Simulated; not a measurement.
A generated cell, not matched to a known phase here, of CoCuTe2: R-3m, hexagonal axes (No. 166), hR4; a = 3.7041 Å, b = 3.7041 Å, c = 18.6284 Å, α = 90.00°, β = 90.00°, γ = 120.00°; Co 3a (0.000, 0.000, 0.000); Cu 3b (0.000, 0.000, 0.500); Te 6c (0.000, 0.000, 0.258). Method: PBEsol (plane waves to 420 eV, PAW, scalar-relativistic). Element references, the lowest calculated here: Te (P3₁21), Co (P6₃/mmc, ferromagnetic), Cu (Fm-3m).

Total energies (eV/atom, σ → 0; comparable only within this code, potentials and settings):

```tsv
phase	E (eV/atom)
CoCuTe2 (R-3m)	-6371.171
Te (P3₁21)	-6901.513
Co (P6₃/mmc)	-5092.993
Cu (Fm-3m)	-6588.774
```

What is the formation energy of this R-3m form of CoCuTe2 from the elements?

E_f = -6371.171 − [1 × (-5092.993) + 1 × (-6588.774) + 2 × (-6901.513)] / 4 = 0.03 eV/atom (0.1 eV per formula unit).

Only the elements are compared here. Binary tellurides such as CoTe2 are left out, so this value is not the distance from the full convex hull. A lower structure of this composition may exist.

No anion corrections, zero temperature, no zero-point energy; an uncalculated phase could lie lower. Values are rounded to 0.01 eV/atom. Not shown to be the ambient phase of their composition (a lower form may be missing, and a cell relaxed within its start's symmetry can be a saddle point): CoCuTe2 (R-3m). Spin-orbit coupling is missing from these energies, which matters for elements this heavy. The compounds carry no spin polarisation. A magnetic state may lie lower.
